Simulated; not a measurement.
Input file for the program:

Input:
```yaml
crystal:
  lattice:
    - [0.0, 2.4837805563, 2.4837805563]
    - [2.4837805563, 0.0, 2.4837805563]
    - [2.4837805563, 2.4837805563, 0.0]
  atoms:
    - { symbol: Ce, position: [0.0, 0.0, 0.0] }
    - { symbol: O, position: [0.5, 0.5, 0.5] }
kpoints:
  mp_grid: { grid: [14, 14, 14] }
hamiltonian:
  xc: r2scan
  pseudopotentials: { kind: paw }
scf:
  occupations: { method: gaussian, width: 0.05 }
checkpoint: { read: metal.run }
output: { write_density: true, elf: true, volumetric_format: npy }
```

Output (shortened):

```
Pseudopotentials: kind: paw
Pseudopotential: Ce, paw, valence charge 12
Pseudopotential: O, paw, valence charge 6
Functional definition: r2SCAN
Crystal: 2 atoms, lattice volume = 30.646 Å³
Basis set: ecut = 500 eV, 749 PW (Γ), exchange–correlation on 108×108×108 points (64 copies of the dense FFT grid, shifted against one another)
Bands: 13, of which v1, the nominal top of the filled ones, is band 9 counted from 1 (8 counted from 0)
Symmetry: 48 space group operations
Space group: Fm-3m (ITA 225), of the structure as read, at distance tolerance 3.1e-5 Å
k-points: 104 of 2744
PAW frozen core: Ce, regenerated for the run's functional
PAW frozen core: O, regenerated for the run's functional
Initial density: read from a saved state, or passed on in memory by an earlier SCF of this step, an earlier step, the calling program or the single point that …
Stability of the state it starts from, as read at its close in the unpolarized treatment (too_few_readings)
Initial wavefunctions: pseudopotential atomic-orbital guess
Eigensolver: davidson
Functional: x = r2scan, c = r2scan; τ floored in thin density (d = 2e-4 eV/Å³)
iter 1 solved again at ethr=4.24e-8 eV; its pass at ethr=3.10e-3 eV (dr2=7.64e-6 eV) is discarded
SCF iter   1: F=—  HF=-7161.802464 eV  |F-HF|=—  |Δ(HF+E_count)|=         —  Δρ=6.80e-7  dr2=1.00e-10  dr2_τ=1.55e-11  ethr=4.24e-8  ⟨swp⟩=4.5  Hψ=11804  notcnv=0
all-band conjugate gradients solve this SCF's bands
preconditioner: auto → none
SCF iter   2: F=-7161.802464 eV  HF=-7161.802464 eV  |F-HF|=1.78e-10  |Δ(HF+E_count)|=   1.53e-7  Δρ=8.39e-7  dr2=2.03e-10  dr2_τ=1.84e-11  ethr=1.00e-12  ⟨swp⟩=4.8  Hψ=4689  notcnv=0
SCF 1, on 13 bands, converged in 2 iterations: F = -7161.802464 eV; the run's SCF on all bands comes behind
The result of the SCF on 13 bands, without forces or a stress, told ahead of the SCF on all bands, whose result is the run's:
SCF converged after 2 iterations
Stability not checked (too_few_readings)
Free energy (F): -7161.802464 eV
Harris-Foulkes:  -7161.802464 eV  (|F-HF|=1.78e-10)
Internal energy: -7161.800187 eV  (E = F + TS)
E sigma→0 (E₀):  -7161.801325 eV
Entropy (-TS):   -0.002277 eV (-1.139 meV/atom)
Fermi energy:    17.121281 eV
--- Per-component energies (eV) ---
  E_band       = 47.188233
  E_kinetic    = 555.128908
  E_local      = -531.762285  (includes V_loc(G=0)·N_el)
  E_nonlocal   = -1.217865
  E_hartree    = 190.253622
  E_xc         = -296.616294
  E_vxc        = -388.654444  (∫ρ·V_xc dr)
  E_paw        = -5654.073494  (= ΣΔE_a)
  E_vpaw       = 11.585009  (= ΣTr[D̂ρ^β])
  E_aug_tail   = 0.000994  (compensation charges beyond the density's cutoff)
  E_vtau       = 21.600937  (kinetic-family band-sum trace: ∫τ·v_τ [+ j·A + Jᵃ·Aᵃ] dr)
  E_ewald      = -1423.564207
  E_core_change = 0.050436  (= ΣΔE_core)
  E_smearing   = -0.002277  (= −TS)
  E_closure    =  0.000000  (closes the sum)
  Σ components = -7161.802464   (vs F -7161.802464, Δ=0.00e0)
  [band-id]    e_kinetic+e_local+e_nonlocal+2·e_hartree+e_vxc+e_vpaw+e_augmentation_tail+e_vtau = 47.188498   (vs E_band 47.188233, Δ=2.64e-4)
--- Band table (eV; the first three rows and the last of 104) ---
  k-point 0: bands = ["-19.3042", "-3.6828", "-0.6645", "-0.6645", "-0.6645", "11.8997", "11.8997", "11.8997", "16.7697", "18.1141", "18.1141", "18.1141", "18.1472"]
  k-point 1: bands = ["-19.2845", "-3.8187", "-0.6722", "-0.6722", "-0.5875", "11.7807", "11.8160", "11.8160", "16.6894", "17.8992", "17.8992", "18.0068", "18.1483"]
  k-point 2: bands = ["-19.2285", "-4.1669", "-0.6935", "-0.6935", "-0.4043", "11.4717", "11.5922", "11.5922", "16.5507", "17.7453", "17.7453", "17.9066", "18.1153"]
  k-point 103: bands = ["-18.7558", "-4.7331", "-2.2980", "-2.0199", "-0.3205", "10.8240", "12.4436", "12.5875", "16.5357", "17.1683", "17.6726", "17.7046", "17.7068"]
  band table: 13 of 13 bands, residual norms ≤ 1.0e-3 eV
Crystal: 2 atoms, lattice volume = 30.646 Å³
Bands: 19, of which v1, the nominal top of the filled ones, is band 9 counted from 1 (8 counted from 0)
Initial density: handed on by an earlier stage of this run
iter 1 solved again at ethr=4.78e-8 eV; its pass at ethr=3.10e-3 eV (dr2=8.60e-6 eV) is discarded
SCF iter   1: F=—  HF=-7161.802464 eV  |F-HF|=—  |Δ(HF+E_count)|=         —  Δρ=9.83e-7  dr2=2.34e-10  dr2_τ=7.31e-12  ethr=4.78e-8  ⟨swp⟩=3.8  Hψ=15017  notcnv=0
preconditioner: auto → none
SCF iter   2: F=-7161.802464 eV  HF=-7161.802464 eV  |F-HF|=9.48e-10  |Δ(HF+E_count)|=   3.60e-8  Δρ=1.93e-6  dr2=1.01e-9  dr2_τ=4.53e-11  ethr=1.30e-12  ⟨swp⟩=6.7  Hψ=7639  notcnv=0
SCF 2 converged in 2 iterations: F = -7161.802464 eV  dr2 = 1.01e-9
SCF converged after 4 iterations (2 of them on 13 bands)
Stability not checked (too_few_readings)
Free energy (F): -7161.802464 eV
Harris-Foulkes:  -7161.802464 eV  (|F-HF|=9.48e-10)
Internal energy: -7161.800187 eV  (E = F + TS)
E sigma→0 (E₀):  -7161.801325 eV
Entropy (-TS):   -0.002277 eV (-1.139 meV/atom)
Fermi energy:    17.121307 eV
--- Per-component energies (eV) ---
  E_band       = 47.188327
  E_kinetic    = 555.128997
  E_local      = -531.761567  (includes V_loc(G=0)·N_el)
  E_nonlocal   = -1.218647
  E_hartree    = 190.253414
  E_xc         = -296.616377
  E_vxc        = -388.654564  (∫ρ·V_xc dr)
  E_paw        = -5654.073229  (= ΣΔE_a)
  E_vpaw       = 11.585302  (= ΣTr[D̂ρ^β])
  E_aug_tail   = 0.000994  (compensation charges beyond the density's cutoff)
  E_vtau       = 21.600942  (kinetic-family band-sum trace: ∫τ·v_τ [+ j·A + Jᵃ·Aᵃ] dr)
  E_ewald      = -1423.564207
  E_core_change = 0.050436  (= ΣΔE_core)
  E_smearing   = -0.002277  (= −TS)
  E_closure    = 0.000000  (closes the sum)
  Σ components = -7161.802464   (vs F -7161.802464, Δ=0.00e0)
  [band-id]    e_kinetic+e_local+e_nonlocal+2·e_hartree+e_vxc+e_vpaw+e_augmentation_tail+e_vtau = 47.188284   (vs E_band 47.188327, Δ=-4.30e-5)
--- Band table (eV; the first three rows and the last of 104) ---
  k-point 0: bands = ["-19.3042", "-3.6828", "-0.6645", "-0.6645", "-0.6645", "11.8997", "11.8997", "11.8997", "16.7697", "18.1141", "18.1141", "18.1141", "18.1473", "18.1473", "18.1473", "18.3293", "18.3293", "18.3293", "18.6616"]
  k-point 1: bands = ["-19.2845", "-3.8187", "-0.6722", "-0.6722", "-0.5875", "11.7807", "11.8160", "11.8160", "16.6894", "17.8992", "17.8992", "18.0068", "18.1483", "18.2335", "18.2335", "18.5072", "18.5072", "18.5143", "18.9281"]
  k-point 2: bands = ["-19.2285", "-4.1669", "-0.6935", "-0.6935", "-0.4042", "11.4717", "11.5922", "11.5922", "16.5507", "17.7453", "17.7453", "17.9066", "18.1153", "18.1153", "18.1511", "18.7762", "18.9743", "18.9743", "19.6548"]
  k-point 103: bands = ["-18.7557", "-4.7331", "-2.2980", "-2.0198", "-0.3205", "10.8240", "12.4436", "12.5875", "16.5358", "17.1683", "17.6727", "17.7046", "17.7069", "17.7958", "18.0008", "18.8758", "19.8531", "21.7632", "24.3409"]
  band table: 19 of 19 bands, residual norms ≤ 1.0e-3 eV
```

Cost: around 9 core-seconds (rough) on shared cores.

The workflow started from a Materials Project entry (that database holds measured and hypothetical structures alike); the Crystallography Open Database copy checked does not list it. Its standing as an ambient phase is unchecked. The cell was relaxed with r²SCAN under the symmetry of its start; of distortions, only those at the zone centre were tested. The run is not spin-polarised. The 4f shell is in the valence. No Hubbard U is applied. Without spin polarisation and U, an open-shell compound can come out a false metal. Spin–orbit coupling is left out wherever it is not named.

Potentials: the later of the program's two PAW sets.

The program is a plane-wave DFT code.
